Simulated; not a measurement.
Input:

V$_{2}$O$_{5}$:
```
V2O5
1.0
    6.16956     0.00000     0.00000
    0.00000     3.52000     0.00000
   -0.00150     0.00000     6.96644
V O
4 10
Cartesian
  4.56933   0.88000   5.00591
  1.59873   2.64000   1.96052
  1.19482   0.88000   6.28454
  4.97324   2.64000   0.68190
  4.57123   2.64000   5.60146
  1.59683   0.88000   1.36498
  0.23665   0.88000   4.86566
  5.93141   2.64000   2.10078
  2.73180   0.88000   5.75488
  3.43626   2.64000   1.21155
  0.88283   2.64000   6.74335
  5.28523   0.88000   0.22309
  4.16891   0.88000   3.50024
  1.99915   2.64000   3.46620
```

This is the LDA-relaxed structure. x, y and z are the axes in which the lattice vectors are written.

Q: All from LDA (plane waves, PAW), unless another level is named. Give the formation energy from the elements (no fitted shifts).

A: -2.34 eV/atom.

Q: Give the smallest direct gap on the standard path.

A: 1.75 eV.

Q: Give the band gap.

A: 1.43 eV (indirect).

Q: Predict the conduction-band minimum.

A: at B (k = 0.000, 0.000, 0.500 in fractions of the reciprocal vectors).

Space group P2_1/m. The first step of the workflow began from a Materials Project structure, measured or hypothetical; the Crystallography Open Database copy checked does not list it. COD files the formula under space group No. 31, 59. Whether it is the stable phase at ambient conditions was not checked. The cell was relaxed with LDA under the symmetry of its start; phonons show weakly imaginary modes. No spin polarisation was allowed. No Hubbard U is applied. A crystal of weakly bound layers computed without a dispersion correction: the cell and the soft elastic constants depend strongly on that. The references are the lowest solids computed at this level, not always the standard phases (solids in place of the gases).

Potentials: the earlier of the program's two PAW sets. The files were generated under PBE; for other functionals the program regenerates the frozen cores, and for LDA and PBEsol the local potential too.
